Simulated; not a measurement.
PtS:
```yaml
crystal:
  lattice:
    - [3.53176, 0.00000, 0.00000]
    - [0.00000, 3.53176, 0.00000]
    - [0.00000, 0.00000, 6.11148]
  atoms:
    - { symbol: Pt, position: [0.50000, 0.00000, 0.50000] }
    - { symbol: Pt, position: [0.00000, 0.50000, 0.00000] }
    - { symbol: S, position: [0.00000, 0.00000, 0.75000] }
    - { symbol: S, position: [0.00000, 0.00000, 0.25000] }
```

Relaxed with PBE. Special points in fractions of this cell's reciprocal vectors: Γ (0.000, 0.000, 0.000); X (0.000, 0.500, 0.000); M (0.500, 0.500, 0.000); Z (0.000, 0.000, 0.500); R (0.000, 0.500, 0.500); A (0.500, 0.500, 0.500).

Problem. List the band energies nearest the valence-band maximum at these points for DFT-PBE with PAW potentials.

Solution. In eV from the valence-band maximum; about four levels below and three above (degenerate sets whole), none deeper than 8.9 eV; points with the same levels are listed once.

| k | below | above |
|---|---|---|
| Γ | -2.04 -2.03 -2.03 -1.74 -1.73 -1.31 | 3.39 3.39 3.54 |
| X | -1.98 -0.86 -0.40 -0.33 | 1.55 2.64 2.75 |
| M | -2.23 -2.23 -1.76 0.00 0.00 | 0.41 1.47 4.13 |
| Z | -1.89 -1.89 -0.31 -0.31 | 1.53 1.53 5.58 5.58 |
| R | -2.01 -1.76 -1.68 -0.49 | 2.02 3.43 3.96 |
| A | -1.01 -1.01 -0.20 -0.20 | 1.63 1.63 3.47 3.47 |

Space group P4_2/mmc. The first step of the workflow began from a Materials Project structure, measured or hypothetical; the Crystallography Open Database files this formula in space group No. 131, but the cells were not matched. Its standing as an ambient phase is unchecked. The cell was relaxed with PBE under the symmetry of its start; its stability against distortions is not shown here. No spin polarisation was allowed. Scalar-relativistic: spin–orbit coupling is off unless named, which matters more the heavier the elements.

Potentials: the earlier of the program's two PAW sets.
